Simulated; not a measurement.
BN (wurtzite, space group No. 186) at seven volumes, the unnamed program at the HSE06 level (PAW), shape and atoms relaxed at each. One row is withheld.

```tsv
V (Å³/atom)	P (GPa)	gap on the k-mesh (eV)
5.303	45.00	6.30
5.478	27.83	6.38
5.653	12.92	6.45
5.828	-0.05	6.51
6.003	-11.33	6.57
6.177	?	?
6.352	-29.72	6.67
```

Question: Fit the shown pressures and predict the withheld one.

Answer: Third-order Birch–Murnaghan: P = (3/2)B₀(x^(7/2) − x^(5/2))[1 + (3/4)(B′ − 4)(x − 1)] with x = (V₀/V)^(2/3). Least squares on the six rows gives V₀ = 5.827 Å³/atom, B₀ = 402.9 GPa, B′ = 3.61. At V = 6.177, x = 0.9619 and P = -21.15 GPa. The run itself gave -21.16 GPa.

Question: Do the same for the gap.

Answer: A parabola in y = ln(V/V₀) gives E_g = 6.51 + (2.0)y + (-2)y² eV; at y = 0.0583 that is 6.62 eV. The run gave 6.62 eV.

Space group P6_3mc (wurtzite). Symmetry was held in the HSE06 relaxation.

Potentials: the earlier of the program's two PAW sets. The files were generated under PBE; for other functionals the program regenerates the frozen cores, and for LDA and PBEsol the local potential too.
